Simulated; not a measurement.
Ag:
```yaml
crystal:
  lattice:
    - [2.80650, 0.00000, 0.00000]
    - [-1.40325, 2.43050, 0.00000]
    - [0.00000, 0.00000, 31.00000]
  atoms:
    - { symbol: Ag, position: [0.33333, 0.66667, 0.46048] }
    - { symbol: Ag, position: [0.66667, 0.33333, 0.53952] }
```
Free-standing layer in the xy plane with vacuum along z and no interaction between images.

Relaxed with r²SCAN+D4.

Problem. Decompose the optical modes at Γ and say which are infrared and Raman allowed.

Solution. Point group -3m: A1g + Eg. Infrared: none. Raman: A1g, Eg.

Problem. Assign frequencies (DFPT, plane-wave PAW r²SCAN+D4).

Solution. Eg 42, A1g 106 cm⁻¹.

Space group P-3m1 (close-packed bilayer: two triangular planes, the atoms of one above hollows of the other). The layer was typed in or built on a layer type; whether it exists free-standing was not checked. The cell was relaxed with r²SCAN+D4 under the symmetry of its start; whether a distortion lowers the energy is not shown. No spin polarisation was allowed. The pairwise dispersion correction was not fitted to metals. As this level gives no gap, phonon frequencies hold no LO–TO term and depend on the k-mesh and smearing (Fermi–Dirac, 0.1 eV here).

Potentials: the later of the program's two PAW sets.
